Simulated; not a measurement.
Clean, relaxed (100) surface of Li, space group Fm-3m (No. 225) (top face towards +c; atoms held fixed, by place in the list: 1, 2):

```xyz
4
Lattice="3.0534 0.0000 0.0000 0.0000 3.0534 0.0000 0.0000 0.0000 23.4772" Properties=species:S:1:pos:R:3 pbc="T T T"
Li    1.5267    1.5267    8.5000
Li    0.0000    0.0000   10.6591
Li    1.5267    1.5267   12.9040
Li    0.0000    0.0000   15.0690
```

The calculation used DFT PBEsol, scalar-relativistic, plane waves, PAW. Cutoff 420 eV; k points 9×9×1 on the computed 4-atom cell (Γ-centred); Gaussian smearing, width 0.10 eV; no spin polarisation. The cell repeats along c with a dipole correction in the vacuum.

C (atom) is adsorbed on the top face, one adsorbate per 9.3 Å², and relaxed from 3 starting sites (fractions of a and b). E_ads counts from the clean slab and the free adsorbate (spin-polarised where it has unpaired electrons); negative means bound. Heights count from the highest slab atom after relaxation. Δφ is the top face's. Δp counts per cell along +c. Bonded neighbours lie within 1.25 times the sum of covalent radii (1.35 for H) and, on that scale, within 12 % of the closest. With the adsorbate the cell is lengthened along c to keep the vacuum.

```
                           start ends at E_ads (eV) height (Å) shortest contact  Δφ (eV)  Δp (e·Å)
        top (Li) at (0.00, 0.00) (0.00, 0.00), 1 bonded neighbour (Li)       -1.71        2.03       C–Li 2.03 Å    +3.60    -0.177
  bridge (Li-Li) at (0.00, 0.50) (0.00, 0.50), 2 bonded neighbours (Li), largest slab move 0.7 Å       -2.52        1.16       C–Li 1.92 Å    +3.62    -0.190
hollow (over Li) at (0.50, 0.50) (0.50, 0.50), 5 bonded neighbours (Li)       -4.63       -0.42       C–Li 2.01 Å    +1.48    -0.078
```

Among the sites tried, the lowest end comes from the hollow (over Li) at (0.50, 0.50) start; other sites may lie lower.

Each end is the local minimum or symmetric point that its start leads to. This isn't the usual crystal structure of Li. The slab is only 6.5 Å thick, so the energies aren't converged with thickness.

For at least one of the starts the bottom face's work function also shifts by over 0.1 eV: the slab is too thin to screen the adsorbate, so the work functions aren't converged with thickness.

The adsorbed runs have no spin polarisation, so weakly bound open-shell ends lie too high.

Wall times, where recorded: PBEsol cell relaxation, 2.4 s on 2 threads of Arm Neoverse V2; PBEsol relaxation (4 runs, 4 to 5 atoms), 8 to 60 s each on one thread (processor not recorded); PBEsol single point, 86 s on 4 threads (processor not recorded). Each time covers all that its run computed. Some hosts were shared, and the program was a development build.
